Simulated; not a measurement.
Relaxing a structure of Sn

The start is a generated trial cell of Sn in the lonsdaleite structure type. The structure is fully relaxed (lattice and positions, P = 0) with PBEsol (plane waves to 420 eV, PAW, scalar-relativistic). First-step values are on the input's coarse k-mesh.

Input (later rounds restart from its end on a renewed k-mesh):
Input:
```yaml
crystal:
  lattice:
    - [4.3205297, 0, 0]
    - [-2.1602648, 3.7416885, 0]
    - [0, 0, 7.206051]
  atoms:
    - { symbol: Sn, position: [0.33333333, 0.66666667, 0.05995] }
    - { symbol: Sn, position: [0.66666667, 0.33333333, 0.55995] }
    - { symbol: Sn, position: [0.66666667, 0.33333333, 0.94005] }
    - { symbol: Sn, position: [0.33333333, 0.66666667, 0.44005] }
basis: { ecutwfc: 420, ecutrho_ratio: 4, xc_grid: 2, fft_grid_basis: typed }
kpoints: { mp_grid: { grid: [9, 9, 5] } }
hamiltonian:
  xc: pbesol
  dispersion: none
  pseudopotentials: { paw: { folder: ./paw }, kind: paw }
scf: { occupations: { method: fermi_dirac, width: 0.05 } }
relax: { f_tol: 0.01, max_steps: 100, cell: { stress_tol: 0.02 } }
output: { forces: true, stress: true }
```

Q: What pressure does the first self-consistent step give?

A: +11.9 GPa (positive: the cell is compressed).

Q: How does the volume change?

A: +19.8 %, from 29.12 to 34.89 Å³/atom.

Q: How do the shortest distances between atoms change?

A: The closest pairs of elements (up to four, under 3.6 Å), start → end: Sn–Sn 2.64 → 2.83 Å.

Q: Give the final cell and atomic positions.

A: 
Space group P6₃/mmc (No. 194); a = 4.610 Å, b = 4.610 Å, c = 7.581 Å, α = 90.00°, β = 90.00°, γ = 120.00°

```tsv
atom	site	symmetry	x	y	z
Sn	4f	3m.	0.3333	0.6667	0.0627
```

The space group stays P6₃/mmc (No. 194) (the run could not lower it); the end is AFLOW prototype A_hP4_194_f (as in C), with 4 atoms in the primitive cell. Final values are on a 12×12×6 k-mesh of the relaxed cell. No spin polarisation in the result.

The run could not lose the symmetry of its start: the end is stationary, and may be a saddle point rather than a minimum.

The relaxed structure here is a generated cell of Sn: the first start was made by placing the elements on the sites of a structure type, and the end was not matched to a known phase here, so it may be hypothetical. Known forms of Sn include space group No. 141, 227.
